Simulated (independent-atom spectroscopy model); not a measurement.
## X-ray reflectivity of NbN / BaTiO₃ / GaN

Calculated: specular X-ray reflectivity by Parratt recursion with Névot-Croce roughness and Henke factors; no beam divergence or background; θ is the grazing angle of incidence, not 2θ. Photon energy 8047.8 eV; layers from the top.

```
 layer  density (g/cm³)  thickness (nm)  roughness of its top (nm)
   NbN              7.3            8.23                       0.29
BaTiO₃             5.31            5.77                       0.88
   GaN             6.15       substrate                       0.78
```

| θ (°) | log₁₀ R |
| --- | --- |
| 0.1 | -0.01 |
| 0.15 | -0.02 |
| 0.2 | -0.03 |
| 0.25 | -0.05 |
| 0.3 | -0.08 |
| 0.35 | -0.40 |
| 0.4 | -0.56 |
| 0.45 | -0.82 |
| 0.5 | -1.22 |
| 0.55 | -1.73 |
| 0.6 | -2.15 |
| 0.65 | -2.23 |
| 0.7 | -2.24 |
| 0.75 | -2.32 |
| 0.8 | -2.43 |
| 0.85 | -2.52 |
| 0.9 | -2.59 |
| 0.95 | -2.69 |
| 1 | -2.86 |
| 1.05 | -3.08 |
| 1.1 | -3.30 |
| 1.15 | -3.39 |
| 1.2 | -3.36 |
| 1.25 | -3.34 |
| 1.3 | -3.37 |
| 1.35 | -3.46 |
| 1.4 | -3.58 |
| 1.45 | -3.68 |
| 1.5 | -3.76 |
| 1.55 | -3.83 |
| 1.6 | -3.91 |
| 1.65 | -4.00 |
| 1.7 | -4.08 |
| 1.75 | -4.13 |
| 1.8 | -4.16 |
| 1.85 | -4.19 |
| 1.9 | -4.25 |
| 1.95 | -4.32 |
| 2 | -4.40 |
| 2.05 | -4.48 |
| 2.1 | -4.54 |
| 2.15 | -4.58 |
| 2.2 | -4.63 |
| 2.25 | -4.69 |
| 2.3 | -4.75 |
| 2.35 | -4.80 |
| 2.4 | -4.86 |
| 2.45 | -4.90 |
| 2.5 | -4.96 |
| 2.55 | -5.01 |
| 2.6 | -5.07 |
| 2.65 | -5.13 |
| 2.7 | -5.18 |
| 2.75 | -5.23 |
| 2.8 | -5.28 |
| 2.85 | -5.33 |
| 2.9 | -5.38 |
| 2.95 | -5.43 |
| 3 | -5.49 |
| 3.05 | -5.54 |

The reflectivity stays below one half from 0.35° on. Away from its ends the grid shows 1 minimum deeper than 0.02 in log₁₀ R, and log₁₀ R is -5.5 at 3.05°.
